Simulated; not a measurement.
Ge (space group I4_1/amd)

```
Ge
1.0
   -2.55921     2.55921     1.40046
    2.55921    -2.55921     1.40046
    2.55921     2.55921    -1.40046
Ge
2
Direct
  0.25000   0.75000   0.50000
  0.50000   0.50000   0.00000
```

The slice is a (100) plane (indices of the conventional cell) through the point (0.500, 0.500, 0.000) (fractional), spanned by u = [110] and v = [101] in vectors of this cell: u (2.80 Å) and v (5.12 Å, at 90° to u). It covers one period; positions are fractions (u, v).

Method: PBEsol (plane waves to 420 eV, PAW, scalar-relativistic). k mesh 19×19×19. These are valence fields of a PAW run, semicore shells included where kept as valence: close to a nucleus they are smooth pseudo fields. Ge was relaxed with its symmetry unable to fall. This structure of Ge comes from the Materials Project and wasn't matched to a measured cell, so whether it has been observed is unchecked; the measured ambient cells at hand have space group No. 227.

Three fields on this plane, each scaled to ten steps between its own extremes (0 low, 9 high; the total valence density on a logarithmic scale, the potential cut 8 eV below its top; x marks points blanked near nuclei; v = 0 in the bottom row):

Map A
```
|xxxx0660xxx|
|xxxx3773xxx|
|xxx169961xx|
|00368999730|
|55557899986|
|52001479997|
|0xxxxx37985|
|xxxxxxx5871|
|xxxxxxx265x|
|xxxxxxx164x|
|xxxxxxx265x|
|xxxxxxx5871|
|0xxxxx37985|
|52001479997|
|55557899986|
|00368999740|
|xxx169961xx|
|xxxx3773xxx|
|xxxx0660xxx|
|xxxx0550xxx|
```

Map B
```
|xxxx8558xxx|
|xxxx6446xxx|
|xxx852236xx|
|99863101368|
|78864200035|
|79997520024|
|9xxxxx53135|
|xxxxxxx5347|
|xxxxxxx756x|
|xxxxxxx856x|
|xxxxxxx756x|
|xxxxxxx5347|
|9xxxxx53135|
|79997520024|
|78864200035|
|99863101368|
|xxx852236xx|
|xxxx6446xxx|
|xxxx8558xxx|
|xxxx9669xxx|
```

Map C
```
|xxxx5665xxx|
|xxxx6555xxx|
|xxx663234xx|
|67885201355|
|89986300147|
|88765420136|
|6xxxxx43246|
|xxxxxxx5455|
|xxxxxxx566x|
|xxxxxxx566x|
|xxxxxxx566x|
|xxxxxxx5455|
|6xxxxx43246|
|88765420136|
|89986300147|
|67885201355|
|xxx663234xx|
|xxxx6555xxx|
|xxxx5665xxx|
|xxxx5665xxx|
```

Problem. Assign the maps to these fields: electron localisation function (ELF); valence electron density; electrostatic potential energy of an electron, from the cell's mean.

Solution. A is the electrostatic potential energy of an electron, from the cell's mean; B is the valence electron density; C is the electron localisation function (ELF).
